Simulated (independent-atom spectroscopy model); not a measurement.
Peak areas are calculated for a homogeneous solid (computed cross sections, dipole angular factors, TPP-2M paths, tabulated binding energies of the elements, no chemical shifts). The TPP-2M gap parameter is set to 0, which shortens the paths if the solid is an insulator. At this photon energy non-dipole terms are ignored and TPP-2M is extrapolated. Listed are full shells bound by more than 14 eV, with kinetic energy above 150 eV and area above 1 % of the strongest (a doublet is listed only if both partners pass the cuts on binding and kinetic energy, and then whole if its stronger partner passes 1 %); Auger lines and the 2s levels of N, O and F are left out, and shallow levels are bands in real solids. Conditions: photon energy 5414.7 eV, 54.7° between source and analyser; density 5.151 g/cm³.

Task: Which composition gives this spectrum?

```tsv
binding energy (eV)	relative intensity
22.7	2.2
54.6	1.6
55.5	1.1
63.9	8.6
77.5	9.3
79.8	6.7
109.8	4.1
160.7	13.6
161.3	21.8
166.5	7.4
172.4	12.2
229.6	14.4
232.3	13.1
405.2	10.9
411.9	7.8
532.0	25.4
618.4	30.2
652.6	16.7
726.6	50.0
740.5	35.9
772.0	18.3
1003.0	95.1
1071.0	52.1
1211.0	47.8
1433.9	83.0
1474.3	44.8
1652.0	68.8
3538.0	100.0
3727.0	51.2
4018.0	32.6
```

In this model the signal per atom, relative to the largest, is 0.475 for the peak at 1003.0, 0.415 for the peak at 1433.9, 1.00 for the peak at 3538.0, 0.0424 for the peak at 532.0.

A. Cs₂Cd₂SeO₅
B. Cs₂CdSe₂O₆
C. Cs₂Cd₂SeO₆
D. Cs₂Cd₂Se₃O₅

Result: B. Assignments: 22.7 Cs 5s, 54.6 Se 3d5/2, 55.5 Se 3d3/2, 63.9 Cd 4p, 77.5 Cs 4d5/2, 79.8 Cs 4d3/2, 109.8 Cd 4s, 160.7 Se 3p3/2, 161.3 Cs 4p3/2, 166.5 Se 3p1/2, 172.4 Cs 4p1/2, 229.6 Se 3s, 232.3 Cs 4s, 405.2 Cd 3d5/2, 411.9 Cd 3d3/2, 532.0 O 1s, 618.4 Cd 3p3/2, 652.6 Cd 3p1/2, 726.6 Cs 3d5/2, 740.5 Cs 3d3/2, 772.0 Cd 3s, 1003.0 Cs 3p3/2, 1071.0 Cs 3p1/2, 1211.0 Cs 3s, 1433.9 Se 2p3/2, 1474.3 Se 2p1/2, 1652.0 Se 2s, 3538.0 Cd 2p3/2, 3727.0 Cd 2p1/2, 4018.0 Cd 2s. Intensity over signal per atom gives Cs 95.1/0.475 ≈ 200, Se 83.0/0.415 ≈ 200, Cd 100.0/1.00 ≈ 100, O 25.4/0.0424 ≈ 600, in the ratio 2 : 2 : 1 : 6.
